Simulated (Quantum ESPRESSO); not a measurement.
```xyz
2
Lattice="0.0000 3.2787 3.2787 3.2787 0.0000 3.2787 3.2787 3.2787 0.0000" Properties=species:S:1:pos:R:3 pbc="T T T"
Br     3.2787     3.2787     3.2787
Tl     0.0000     0.0000     0.0000
```

Cell and atoms were relaxed with PBEsol from Materials Project entry mp-568560, within its symmetry.

Task: What does norm-conserving PBE (stringent potentials; Quantum ESPRESSO, 90 Ry, no spin-orbit coupling) give for the electronic structure near the Fermi level?

Result: The PBE gap is direct, 1.97 eV at L. Spin-orbit coupling is left out; with 6p states at a band edge it can lower the gap by many tenths of an eV, most of a small gap.

This is not the ordinary phase of the substance; no match was found in the copy of COD used, and its stability was not checked.
